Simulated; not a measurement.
CdGeO$_{3}$:
```
CdGeO3
1.0
    2.59298     1.49706     5.07295
   -2.59298     1.49706     5.07295
    0.00000    -2.99411     5.07295
Cd Ge O
2 2 6
Cartesian
  0.00000   0.00000   9.62034
  0.00000   0.00000   5.59852
  0.00000   0.00000  12.78953
  0.00000   0.00000   2.42933
 -1.04757  -1.71837   6.52685
  1.04757   1.71837   8.69201
  2.01194  -0.04803   6.52685
 -2.01194   0.04803   8.69201
 -0.96437   1.76640   6.52685
  0.96437  -1.76640   8.69201
```

Relaxed with PBE. Special points in fractions of this cell's reciprocal vectors: Γ (0.000, 0.000, 0.000); T (0.500, 0.500, 0.500); H2 (0.775, 0.225, 0.500); H0 (0.500, -0.225, 0.225); L (0.500, 0.000, 0.000); S0 (0.362, -0.362, 0.000); S2 (0.638, 0.000, 0.362); F (0.500, 0.000, 0.500).

List the band energies nearest the valence-band maximum at these points for PBE in a plane-wave PAW code.

In eV from the valence-band maximum; about four levels below and three above (degenerate sets whole), none deeper than 8.9 eV; points with the same levels are listed once.

```json
[
 {"k": "Γ", "below": "-0.19 -0.19 -0.18 -0.18", "above": "1.41 5.58 6.47"},
 {"k": "T", "below": "-0.37 -0.37 -0.30 -0.30", "above": "4.18 4.37 6.16"},
 {"k": "H2", "below": "-0.58 -0.43 -0.28 -0.04", "above": "5.19 5.56 5.74"},
 {"k": "L", "below": "-0.52 -0.38 -0.17 -0.14", "above": "4.89 5.00 5.62"},
 {"k": "S0", "below": "-0.65 -0.35 -0.12 -0.11", "above": "5.11 5.47 5.76"},
 {"k": "F", "below": "-0.57 -0.22 -0.21 -0.07", "above": "4.95 5.57 6.04"}
]
```

Space group R-3. The first step of the workflow began from a Materials Project structure, measured or hypothetical; the Crystallography Open Database copy checked does not list it. COD files the formula under space group No. 15, so this cell is another polymorph or a model. Whether it is the stable phase at ambient conditions was not checked. The PBE relaxation kept the symmetry of its start; whether a distortion lowers the energy is not shown. Scalar-relativistic: spin–orbit coupling is off unless named, which matters more the heavier the elements.

Potentials: the later of the program's two PAW sets.
